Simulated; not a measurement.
Si in space group P6_3/mmc (No. 194; Si on 4f) at seven volumes, DFT-r²SCAN with PAW potentials, shape and atoms relaxed at each. One row is withheld.

```csv
V (Å³/atom),P (GPa),gap on the k-mesh (eV)
18.348,11.12,0.38
18.952,?,?
19.557,3.15,0.54
20.162,0.00,0.61
20.767,-2.69,0.67
21.372,-4.99,0.72
21.977,-6.94,0.77
```

Q: Fit the shown pressures and predict the withheld one.

A: P = (3/2)B₀(x^(7/2) − x^(5/2))[1 + (3/4)(B′ − 4)(x − 1)] with x = (V₀/V)^(2/3). Least squares on the six rows gives V₀ = 20.162 Å³/atom, B₀ = 96.7 GPa, B′ = 4.22. At V = 18.952, x = 1.0421 and P = 6.82 GPa. The run itself gave 6.83 GPa.

Q: Do the same for the gap.

A: A parabola in y = ln(V/V₀) gives E_g = 0.61 + (2.1)y + (-3)y² eV; at y = -0.0619 the fit with unrounded coefficients gives 0.46 eV. The run gave 0.47 eV.

The workflow started from a Materials Project entry (that database holds measured and hypothetical structures alike); the Crystallography Open Database copy checked does not list it. It is not the phase usual at ambient conditions (space group No. 227). The r²SCAN relaxation kept the symmetry of its start; phonons on a q-mesh show no instability.

Potentials: the earlier of the program's two PAW sets. The files were generated under PBE; for other functionals the program regenerates the frozen cores, and for LDA and PBEsol the local potential too.
